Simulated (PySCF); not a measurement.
# HBr2ClSi (SMILES Cl[SiH](Br)Br): properties at several levels of theory

**Molecular properties.** Dipole moment: 0.69 D (PBE/def2-TZVP, PySCF) [1]. Dipole moment: 0.77 D (PBE0/def2-TZVP, PySCF) [1]. Highest occupied level: -7.44 eV (PBE/def2-TZVP, PySCF) [1]. Highest occupied level: -8.73 eV (PBE0/def2-TZVP, PySCF) [1]. Mean static polarisability: 76.6 bohr³ (PBE/def2-TZVP, PySCF) [1]. Mean static polarisability: 74.2 bohr³ (PBE0/def2-TZVP, PySCF) [1]. Orbital gap: 5.48 eV (PBE/def2-TZVP, PySCF) [1]. Orbital gap: 7.68 eV (PBE0/def2-TZVP, PySCF) [1].

[1] gas phase, geometry B3LYP-D3(BJ)/def2-SVP.

Read each number with its level of theory.
